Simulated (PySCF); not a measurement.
A molecule has these computed properties:

- highest occupied level (PBE0/def2-TZVP, PySCF; gas phase, geometry PBE0-D3(BJ)/def2-SVP): -7.52 eV
- orbital gap (PBE0/def2-TZVP, PySCF; gas phase, geometry PBE0-D3(BJ)/def2-SVP): 5.89 eV
- dipole moment (PBE0/def2-TZVP, PySCF; gas phase, geometry PBE0-D3(BJ)/def2-SVP): 2.12 D
- highest occupied level (PBE/def2-TZVP, PySCF; gas phase, geometry PBE0-D3(BJ)/def2-SVP): -6.40 eV
- orbital gap (PBE/def2-TZVP, PySCF; gas phase, geometry PBE0-D3(BJ)/def2-SVP): 4.05 eV
- mean static polarisability (PBE0/def2-TZVP, PySCF; gas phase, geometry PBE0-D3(BJ)/def2-SVP): 108 bohr³
- mean static polarisability (PBE/def2-TZVP, PySCF; gas phase, geometry PBE0-D3(BJ)/def2-SVP): 112 bohr³
- dipole moment (PBE/def2-TZVP, PySCF; gas phase, geometry PBE0-D3(BJ)/def2-SVP): 2.05 D

Problem. To which candidate do these values belong?
A) CH3GaI2 (SMILES [CH3][Ga]([I])[I])
B) C4H7NSi (SMILES CC1=CN=C[SiH2]1)
C) CH3F2MoNS (SMILES C[N]=[Mo]([F])([F])=[S])
D) CH8GaP (SMILES P.[CH3][GaH2])

Solution. A, CH3GaI2 (SMILES [CH3][Ga]([I])[I]). The others differ: CH3F2MoNS (SMILES C[N]=[Mo]([F])([F])=[S]) has dipole moment 2.87 D (PBE/def2-TZVP, PySCF; gas phase, geometry PBE-D3(BJ)/def2-SVP) and orbital gap 2.92 eV (PBE/def2-TZVP, PySCF; gas phase, geometry PBE-D3(BJ)/def2-SVP); C4H7NSi (SMILES CC1=CN=C[SiH2]1) has orbital gap 2.87 eV (PBE/def2-TZVP, PySCF; gas phase, geometry B3LYP-D3(BJ)/def2-SVP) and mean static polarisability 81.1 bohr³ (PBE/def2-TZVP, PySCF; gas phase, geometry B3LYP-D3(BJ)/def2-SVP); CH8GaP (SMILES P.[CH3][GaH2]) has dipole moment 3.54 D (PBE/def2-TZVP, PySCF; gas phase, geometry r2SCAN-D4/def2-SVP) and mean static polarisability 76.6 bohr³ (PBE/def2-TZVP, PySCF; gas phase, geometry r2SCAN-D4/def2-SVP).
